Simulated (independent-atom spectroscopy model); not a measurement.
X-ray reflectivity of NbN / Sn / Ir / SrTiO₃

Model calculation of the specular X-ray reflectivity by Parratt recursion with Névot-Croce roughness and Henke factors; no beam divergence or background; θ is the grazing angle of incidence, not 2θ. Photon energy 17479.3 eV; layers from the top.

| layer | density (g/cm³) | thickness (nm) | roughness of its top (nm) |
| --- | --- | --- | --- |
| NbN | 7.55 | 13.8 | 0.8 |
| Sn | 7.24 | 27.7 | 0.94 |
| Ir | 19.1 | 4.6 | 0.22 |
| SrTiO₃ | 5.12 | substrate | 0.1 |

```
θ (°)  log₁₀ R
 0.06     0.00
 0.07    -0.01
 0.08    -0.01
 0.09    -0.01
  0.1    -0.01
 0.11    -0.01
 0.12    -0.01
 0.13    -0.02
 0.14    -0.02
 0.15    -0.03
 0.16    -0.04
 0.17    -0.47
 0.18    -0.20
 0.19    -1.54
  0.2    -0.31
 0.21    -0.65
 0.22    -0.64
 0.23    -0.44
 0.24    -0.75
 0.25    -0.82
 0.26    -0.58
 0.27    -0.70
 0.28    -1.07
 0.29    -0.89
  0.3    -0.80
 0.31    -1.01
 0.32    -1.28
 0.33    -1.12
 0.34    -1.09
 0.35    -1.34
 0.36    -1.60
 0.37    -1.43
 0.38    -1.40
 0.39    -1.68
  0.4    -2.06
 0.41    -1.90
 0.42    -1.81
 0.43    -2.07
 0.44    -2.63
 0.45    -2.58
```

The reflectivity stays below one half from 0.19° on. Away from its ends the grid shows 9 minima deeper than 0.02 in log₁₀ R, and log₁₀ R is -2.6 at 0.45°.
